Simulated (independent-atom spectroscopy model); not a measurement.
# Li₂Sn₅: electron backscattering and penetration

Material: Li₂Sn₅, density 6.115 g/cm³ (from a cell in the Crystallography Open Database). Monte Carlo simulation with 6000 electron tracks, free-atom Dirac elastic cross sections and the Joy-Luo stopping power; no straggling, secondaries or channelling.

Input settings:

```yaml
task: "sem"
elements: ["Li", "Sn"]
counts: [2, 5]
density: 6.115   # g/cm^3
beam_energy: [7, 10, 25]   # keV
tilt: 30   # deg
```

Beam tilt 30° from the normal.

```
beam (keV)  backscatter coefficient  mean exit energy / beam energy  depth holding 99 % of tracks (nm)  median deposition depth (nm)  radius holding 90 % of exits (nm)
         7                     0.43                            0.75                                290                            85                                160
        10                     0.42                            0.75                                520                           140                                270
        25                     0.45                            0.76                               2200                           630                               1200
```

Run: 1.4 s of CPU time on 1 thread of Intel(R) Xeon(R) Processor @ 2.60GHz (shared host), peak memory 0.87 GiB.
